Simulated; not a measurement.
Consider the following.

NiN$_{2}$:
Space group P4/mbm (No. 127); a = 4.424 Å, b = 4.424 Å, c = 2.532 Å, α = 90.00°, β = 90.00°, γ = 90.00°

```csv
atom,site,symmetry,x,y,z
Ni,2a,4/m..,0.0000,0.0000,0.0000
N,4h,m.2m,0.4046,0.0954,0.5000
```

This is the PBEsol-relaxed structure.

Task: All from PBEsol in a plane-wave PAW code, unless another level is named. Give the electronic character.

Result: metallic (no gap).

Task: Predict the density of states at the Fermi level.

Result: 0.55 states/eV per atom (mean over ±0.08 eV).

Task: Give the formation energy from the elements (no fitted shifts).

Result: 0.58 eV/atom.

The start of the workflow was typed in or built on a structure type; neither database checked (COD, Materials Project) lists it. Whether it is the stable phase at ambient conditions was not checked. Symmetry was held in the PBEsol relaxation. At this level the phase is dynamically unstable (imaginary phonons). The workflow began spin-polarised and lost its moments. The volume moved by 24 % from the start of the relaxation. Its formation energy is positive at this level, so the cell may be metastable or incomplete. The references are the lowest solids computed at this level, not always the standard phases (solids in place of the gases).

Potentials: the earlier of the program's two PAW sets. The files were generated under PBE; for other functionals the program regenerates the frozen cores, and for LDA and PBEsol the local potential too.
